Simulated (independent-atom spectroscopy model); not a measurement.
**Ion backscattering of Li₂CrSi₂O₆**

Material: Li₂CrSi₂O₆, density 2.761 g/cm³ (from a DFT-relaxed cell). Simulated ion backscattering from a thin film (Rutherford cross sections with L'Ecuyer screening, mean atomic weights, no energy loss or resonances); ideal resolution, and atoms about as light as the ion give no peak.

Input settings:

```yaml
task: "rbs"
elements: ["Li", "Cr", "Si", "O"]
counts: [2, 1, 2, 6]
density: 2.761   # g/cm^3
ion: "H"
ion_energy: 0.2   # MeV
scattering_angle: 170   # deg
```

Conditions: 0.2 MeV ¹H ions, scattering angle 170°.

| energy (keV) | assignment | relative intensity | kinematic factor | cross section (b/sr) |
| --- | --- | --- | --- | --- |
| 111.9 | Li | 3.0 | 0.5597 | 0.284 |
| 155.7 | O | 67.1 | 0.7786 | 2.08 |
| 173.4 | Si | 68.5 | 0.8672 | 6.38 |
| 185.2 | Cr | 100.0 | 0.9260 | 18.6 |
